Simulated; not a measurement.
SnO2 in space group P4_2/nmc (No. 137; Sn on 2a, O on 4d) under volume change, the unnamed program at the PBE level (PAW), shape and atoms relaxed at each volume.

```csv
V (Å³/atom),E − E(relaxed) (meV/atom),P (GPa),gap on the k-mesh (eV)
10.830,47.9,15.95,1.27
11.187,19.7,9.52,1.07
11.544,(withheld),(withheld),(withheld)
11.901,0.0,0.00,0.79
12.258,(withheld),(withheld),(withheld)
12.615,14.4,-6.00,0.55
12.972,30.1,-7.95,0.47
```

Problem. Some entries are withheld; supply them.

Solution. 
- 12.258, E − E(relaxed) (meV/atom): 3.9
- 12.258, P (GPa): -3.38
- 12.258, gap on the k-mesh (eV): 0.66
- 11.544, E − E(relaxed) (meV/atom): 4.6
- 11.544, P (GPa): 4.26
- 11.544, gap on the k-mesh (eV): 0.91

Problem. What does a third-order Birch–Murnaghan fit give for V₀, B₀ and B′?

Solution. V₀ = 11.90 Å³/atom, B₀ = 124 GPa, B′ = 6.6.

Problem. How does the gap respond to pressure near equilibrium?

Solution. dE_g/d ln V ≈ -4.3 eV, so dE_g/dP = −(dE_g/d ln V)/B₀ ≈ 35 meV/GPa (for the gap sampled on this mesh).

A made-up cell: these elements were put on the sites of a structure type; neither database checked (COD, Materials Project) lists it. It is not the phase usual at ambient conditions (space group No. 136). The PBE relaxation kept the symmetry of its start; its stability against distortions is not shown here. Spin–orbit coupling is left out wherever it is not named.

Potentials: the later of the program's two PAW sets.
